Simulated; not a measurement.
A run. Input:

Input:
```yaml
crystal:
  lattice:
    - [3.1704874961, 0.0, 0.0]
    - [-1.585243748, 2.745722714, 0.0]
    - [0.0, 0.0, 3.5434763686]
  atoms:
    - { symbol: Zr, position: [0.0, 0.0, 0.0] }
    - { symbol: B, position: [0.3333333333, 0.6666666667, 0.5] }
    - { symbol: B, position: [0.6666666667, 0.3333333333, 0.5] }
kpoints:
  mp_grid: { grid: [15, 15, 12] }
basis: { xc_grid: 2 }
hamiltonian:
  xc: pbe
  pseudopotentials: { paw: { folder: ./paw }, kind: paw }
scf:
  occupations: { method: gaussian, width: 0.05 }
relax:
  f_tol: 0.01
  max_steps: 60
  cell: { stress_tol: 0.03 }
output: { eigenvalues: true }
```

Output (shortened):

```
Pseudopotential: Zr, paw, valence charge 12
Pseudopotential: B, paw, valence charge 3
Functional definition: PBE
Crystal: 3 atoms, lattice volume = 30.847 Å³
Basis set: ecut = 420 eV, 575 PW (Γ), exchange–correlation on 48×48×48 points (8 copies of the dense FFT grid, shifted against one another)
Bands: 13, of which v1, the nominal top of the filled ones, is band 9 counted from 1 (8 counted from 0)
Symmetry: 24 space group operations
Space group: P6/mmm (ITA 191), of the structure as read, at distance tolerance 3.1e-5 Å
k-points: 189 of 2700
SCF iter   1: F=—  HF=-4499.309546 eV  |F-HF|=—  |Δ(HF+E_count)|=         —  Δρ=5.67e-2  dr2=1.86e0  ethr=3.10e-3  ⟨swp⟩=5.2  Hψ=12038  notcnv=0
preconditioner: auto → none
SCF iter   2: F=—  HF=-4498.861198 eV  |F-HF|=—  |Δ(HF+E_count)|=   4.48e-1  Δρ=2.82e-2  dr2=4.10e-1  ethr=3.10e-3  ⟨swp⟩=2.2  Hψ=5004  notcnv=0  defer=7
SCF iter   3: F=—  HF=-4498.746623 eV  |F-HF|=—  |Δ(HF+E_count)|=   1.15e-1  Δρ=2.69e-3  dr2=1.89e-3  ethr=2.28e-3  ⟨swp⟩=2.1  Hψ=4171  notcnv=0  defer=7
SCF iter   4: F=—  HF=-4498.747035 eV  |F-HF|=—  |Δ(HF+E_count)|=   4.12e-4  Δρ=4.42e-4  dr2=5.12e-5  ethr=1.05e-5  ⟨swp⟩=2.2  Hψ=5417  notcnv=0  defer=7
SCF iter   5: F=—  HF=-4498.747059 eV  |F-HF|=—  |Δ(HF+E_count)|=   2.31e-5  Δρ=6.37e-5  dr2=8.87e-7  ethr=2.84e-7  ⟨swp⟩=2.0  Hψ=3485  notcnv=0  defer=7
SCF iter   6: F=-4498.747059 eV  HF=-4498.747059 eV  |F-HF|=4.10e-9  |Δ(HF+E_count)|=   2.13e-7  Δρ=9.66e-6  dr2=1.57e-8  ethr=5.56e-10  ⟨swp⟩=5.5  Hψ=11685  notcnv=0
SCF 1 converged in 6 iterations: F = -4498.747059 eV  dr2 = 1.57e-8
relax step   1: F+E_penalty+E_count = -4498.74705874 eV  Δ(F+E_penalty+E_count) = +0.000e0 eV  max|allowed force component| = 2.714e-16 eV/Å  Δτ_max = 0.0000 Å  P = +0.032 GPa  Ω = 30.847 Å³  (6 SCF iters, dr2 threshold 1.00e-7 eV, accepted)
Crystal: 3 atoms, lattice volume = 30.847 Å³
iter 1 solved again at ethr=4.03e-9 eV; its pass at ethr=3.10e-3 eV (dr2=7.26e-7 eV) is discarded
SCF iter   1: F=—  HF=-4498.747049 eV  |F-HF|=—  |Δ(HF+E_count)|=         —  Δρ=6.00e-5  dr2=1.05e-6  ethr=4.03e-9  ⟨swp⟩=2.1  Hψ=16281  notcnv=0
preconditioner: auto → none
SCF iter   2: F=—  HF=-4498.747062 eV  |F-HF|=—  |Δ(HF+E_count)|=   1.29e-5  Δρ=2.31e-5  dr2=1.25e-7  ethr=4.03e-9  ⟨swp⟩=2.7  Hψ=3937  notcnv=0
iter 3 did not close the SCF: its close was put off for the readings that it lacked (scf_convergence_deferred on its scf_iter line)
SCF iter   3: F=-4498.747062 eV  HF=-4498.747062 eV  |F-HF|=1.44e-10  |Δ(HF+E_count)|=   3.06e-8  Δρ=3.17e-6  dr2=9.88e-10  ethr=6.93e-10  ⟨swp⟩=2.3  Hψ=3327  notcnv=0
iter 4 did not close the SCF: its close was put off for the readings that it lacked (scf_convergence_deferred on its scf_iter line)
SCF iter   4: F=-4498.747062 eV  HF=-4498.747062 eV  |F-HF|=2.73e-12  |Δ(HF+E_count)|=  2.48e-10  Δρ=5.34e-7  dr2=2.96e-11  ethr=5.49e-12  ⟨swp⟩=2.2  Hψ=3714  notcnv=0
iter 5 did not close the SCF: its close was put off for the readings that it lacked (scf_convergence_deferred on its scf_iter line)
SCF iter   5: F=-4498.747062 eV  HF=-4498.747062 eV  |F-HF|=2.73e-12  |Δ(HF+E_count)|=  8.19e-12  Δρ=4.89e-8  dr2=2.79e-13  ethr=1.00e-12  ⟨swp⟩=1.0  Hψ=2457  notcnv=0
SCF iter   6: F=-4498.747062 eV  HF=-4498.747062 eV  |F-HF|=1.82e-12  |Δ(HF+E_count)|=  1.82e-12  Δρ=7.48e-9  dr2=5.93e-15  ethr=1.00e-12  ⟨swp⟩=1.3  Hψ=5744  notcnv=0
SCF 2 converged in 6 iterations: F = -4498.747062 eV  dr2 = 5.93e-15
relax step   2: F+E_penalty+E_count = -4498.74706199 eV  Δ(F+E_penalty+E_count) = -3.250e-6 eV  max|allowed force component| = 2.652e-16 eV/Å  Δτ_max = 0.0000 Å  P = +0.026 GPa  Ω = 30.847 Å³  energy of the carried Pulay correction = +1.260e-7 eV  (6 SCF …
Crystal: 3 atoms, lattice volume = 30.849 Å³
iter 1 solved again at ethr=1.35e-10 eV; its pass at ethr=3.10e-3 eV (dr2=2.43e-8 eV) is discarded
SCF iter   1: F=—  HF=-4498.747048 eV  |F-HF|=—  |Δ(HF+E_count)|=         —  Δρ=1.33e-5  dr2=4.92e-8  ethr=1.35e-10  ⟨swp⟩=3.1  Hψ=17590  notcnv=0
preconditioner: auto → none
iter 2 did not close the SCF: its close was put off for the readings that it lacked (scf_convergence_deferred on its scf_iter line)
SCF iter   2: F=-4498.747061 eV  HF=-4498.747061 eV  |F-HF|=9.44e-10  |Δ(HF+E_count)|=   1.33e-5  Δρ=5.19e-6  dr2=4.25e-9  ethr=1.35e-10  ⟨swp⟩=2.0  Hψ=3898  notcnv=0
iter 3 did not close the SCF: its close was put off for the readings that it lacked (scf_convergence_deferred on its scf_iter line)
SCF iter   3: F=-4498.747061 eV  HF=-4498.747061 eV  |F-HF|=2.00e-11  |Δ(HF+E_count)|=  5.40e-10  Δρ=1.20e-6  dr2=1.45e-10  ethr=2.36e-11  ⟨swp⟩=2.0  Hψ=3545  notcnv=0
iter 4 did not close the SCF: its close was put off for the readings that it lacked (scf_convergence_deferred on its scf_iter line)
SCF iter   4: F=-4498.747061 eV  HF=-4498.747061 eV  |F-HF|=1.82e-12  |Δ(HF+E_count)|=  2.36e-11  Δρ=8.60e-8  dr2=1.23e-12  ethr=1.00e-12  ⟨swp⟩=1.1  Hψ=2514  notcnv=0
iter 5 did not close the SCF: its close was put off for the readings that it lacked (scf_convergence_deferred on its scf_iter line)
SCF iter   5: F=-4498.747061 eV  HF=-4498.747061 eV  |F-HF|=9.09e-13  |Δ(HF+E_count)|=  9.09e-13  Δρ=1.64e-8  dr2=5.18e-14  ethr=1.00e-12  ⟨swp⟩=1.0  Hψ=2457  notcnv=0
SCF iter   6: F=-4498.747061 eV  HF=-4498.747061 eV  |F-HF|=0.00e0  |Δ(HF+E_count)|=  1.82e-12  Δρ=4.02e-9  dr2=2.06e-15  ethr=1.00e-12  ⟨swp⟩=1.0  Hψ=5683  notcnv=0
SCF 3 converged in 6 iterations: F = -4498.747061 eV  dr2 = 2.06e-15
relax step   3: F+E_penalty+E_count = -4498.74706115 eV  Δ(F+E_penalty+E_count) = +8.398e-7 eV  max|allowed force component| = 2.529e-16 eV/Å  Δτ_max = 0.0000 Å  P = +0.007 GPa  Ω = 30.849 Å³  energy of the carried Pulay correction = -1.574e-6 eV  (6 SCF …
Crystal: 3 atoms, lattice volume = 30.849 Å³
iter 1 solved again at ethr=9.43e-8 eV; its pass at ethr=3.10e-3 eV (dr2=1.70e-5 eV) is discarded
SCF iter   1: F=—  HF=-4498.747049 eV  |F-HF|=—  |Δ(HF+E_count)|=         —  Δρ=1.46e-6  dr2=2.60e-10  ethr=9.43e-8  ⟨swp⟩=3.0  Hψ=19104  notcnv=0
preconditioner: auto → none
SCF iter   2: F=—  HF=-4498.747062 eV  |F-HF|=—  |Δ(HF+E_count)|=   1.29e-5  Δρ=9.25e-7  dr2=1.46e-10  ethr=1.44e-12  ⟨swp⟩=3.0  Hψ=5646  notcnv=0
SCF iter   3: F=—  HF=-4498.747062 eV  |F-HF|=—  |Δ(HF+E_count)|=  3.55e-11  Δρ=5.75e-7  dr2=4.41e-11  ethr=1.00e-12  ⟨swp⟩=1.1  Hψ=2695  notcnv=0
iter 4 did not close the SCF: its close was put off for the readings that it lacked (scf_convergence_deferred on its scf_iter line)
SCF iter   4: F=-4498.747062 eV  HF=-4498.747062 eV  |F-HF|=0.00e0  |Δ(HF+E_count)|=  3.64e-12  Δρ=6.71e-8  dr2=2.97e-13  ethr=1.00e-12  ⟨swp⟩=2.0  Hψ=4093  notcnv=0
iter 5 did not close the SCF: its close was put off for the readings that it lacked (scf_convergence_deferred on its scf_iter line)
SCF iter   5: F=-4498.747062 eV  HF=-4498.747062 eV  |F-HF|=9.09e-13  |Δ(HF+E_count)|=  9.09e-13  Δρ=6.25e-8  dr2=6.32e-13  ethr=1.00e-12  ⟨swp⟩=1.0  Hψ=2457  notcnv=0  recentre
iter 6 did not close the SCF: its close was put off for the readings that it lacked (scf_convergence_deferred on its scf_iter line)
SCF iter   6: F=-4498.747062 eV  HF=-4498.747062 eV  |F-HF|=0.00e0  |Δ(HF+E_count)|=  9.09e-13  Δρ=3.18e-8  dr2=1.47e-13  ethr=1.00e-12  ⟨swp⟩=1.0  Hψ=2457  notcnv=0
iter 7 did not close the SCF: its close was put off for the readings that it lacked (scf_convergence_deferred on its scf_iter line)
SCF iter   7: F=-4498.747062 eV  HF=-4498.747062 eV  |F-HF|=9.09e-13  |Δ(HF+E_count)|=  9.09e-13  Δρ=2.02e-8  dr2=6.08e-14  ethr=1.00e-12  ⟨swp⟩=1.0  Hψ=2457  notcnv=0
SCF iter   8: F=-4498.747062 eV  HF=-4498.747062 eV  |F-HF|=1.82e-12  |Δ(HF+E_count)|=  9.09e-13  Δρ=5.59e-9  dr2=4.37e-15  ethr=1.00e-12  ⟨swp⟩=2.4  Hψ=7457  notcnv=0
SCF 4 converged in 8 iterations: F = -4498.747062 eV  dr2 = 4.37e-15
relax step   4: F+E_penalty+E_count = -4498.74706157 eV  Δ(F+E_penalty+E_count) = -4.110e-7 eV  max|allowed force component| = 3.269e-16 eV/Å  Δτ_max = 0.0000 Å  P = +0.007 GPa  Ω = 30.849 Å³  stress off target by 6.95e-3 GPa  SCF on the basis re-selected at …
basis re-selected at this cell: Δ(F+E_penalty+E_count) = -4.110e-7 eV, ΔP = +0.000 GPa vs the last step
the relaxation is at rest under the 24 symmetry operations that the run kept from its start: a minimum is not shown …
SCF converged after 8 iterations
Stability not checked: this state was not tested for a lower state beside it, because too few of the mixer's solves of this state at the end of the SCF gave a …
Free energy (F): -4498.747062 eV
Harris-Foulkes:  -4498.747062 eV  (|F-HF|=1.82e-12)
Internal energy: -4498.746707 eV  (E = F + TS)
E sigma→0 (E₀):  -4498.746884 eV
Entropy (-TS):   -0.000355 eV (-0.118 meV/atom)
Fermi energy:    15.701559 eV
--- Per-component energies (eV) ---
  E_band       = -26.903301
  E_kinetic    = 418.146043
  E_local      = -529.595175  (includes V_loc(G=0)·N_el)
  E_nonlocal   = 89.297607
  E_hartree    = 179.147217
  E_xc         = -222.864827
  E_vxc        = -263.505557  (∫ρ·V_xc dr)
  E_paw        = -3120.183203  (= ΣΔE_a)
  E_vpaw       = -99.540642  (= ΣTr[D̂ρ^β])
  E_aug_tail   = -0.000011  (compensation charges beyond the density's cutoff)
  E_ewald      = -1312.694358
  E_smearing   = -0.000355  (= −TS)
  E_closure    =  0.000000  (closes the sum)
  Σ components = -4498.747062   (vs F -4498.747062, Δ=0.00e0)
  [band-id]    e_kinetic+e_local+e_nonlocal+2·e_hartree+e_vxc+e_vpaw+e_augmentation_tail = -26.903300   (vs E_band -26.903301, Δ=1.33e-6)
--- Forces (eV/Å), atoms counted from 1 ---
  atom   1  Zr     0.00000000     0.00000000     0.00000000
  atom   2  B      0.00000000     0.00000000     0.00000000
  atom   3  B      0.00000000     0.00000000     0.00000000
  max |Σ_I F_I| component: 9.25e-17 eV/Å
--- Stress (GPa, compression-positive) ---
        0.006946       0.000000       0.000000
        0.000000       0.006946       0.000000
        0.000000       0.000000       0.006111
  P = ⅓ Tr σ = 0.0067 GPa (0.067 kbar)
--- Band table (eV; the first three rows and the last of 189) ---
  k-point 0: bands = ["-32.9396", "-11.1260", "-10.5699", "-10.5699", "2.9842", "13.0952", "13.0952", "13.1225", "13.3370", "19.0875", "19.0875", "19.8405", "19.8405"]
  k-point 1: bands = ["-32.9384", "-11.1508", "-10.5682", "-10.5682", "3.0863", "12.3371", "13.1601", "13.1601", "14.0884", "18.5508", "18.5508", "19.6288", "19.6288"]
  k-point 2: bands = ["-32.9349", "-11.2176", "-10.5637", "-10.5637", "3.3785", "11.4235", "13.3524", "13.3524", "14.9234", "17.7265", "17.7265", "19.0674", "19.0674"]
  k-point 188: bands = ["-32.7923", "-11.2075", "-11.1697", "-11.1697", "6.9747", "6.9747", "10.7709", "13.0344", "13.0344", "19.7513", "21.6798", "21.6798", "22.2291"]
--- Relaxed structure (3 steps of the walk, 3 accepted, 1 SCFs on fresh bases) ---
  F+E_penalty+E_count = -4498.74706157 eV   max|allowed force component| = 3.269e-16 eV/Å   (the final SCF, on the basis selected at the relaxed cell)
  cell:  # Å, volume = 30.8495 Å³
    - [3.1710081429916195, -2.8872322118889063e-11, 0.0]
    - [-1.585504071470806, 2.7461736074524965, 0.0]
    - [0.0, 0.0, 3.5426001539742416]
  atoms:
    - { symbol: Zr, position: [0.0, 0.0, 0.0] }
    - { symbol: B, position: [0.3333333333333334, 0.6666666666666667, 0.5000000000000001] }
    - { symbol: B, position: [0.6666666666666667, 0.3333333333333334, 0.5000000000000001] }
```

Cost: around 30 core-seconds (rough) on shared cores.

The cell was relaxed with PBE under the symmetry of its start. The run is not spin-polarised. Spin–orbit coupling is left out wherever it is not named.

Potentials: the earlier of the program's two PAW sets.

The program is a plane-wave DFT code.
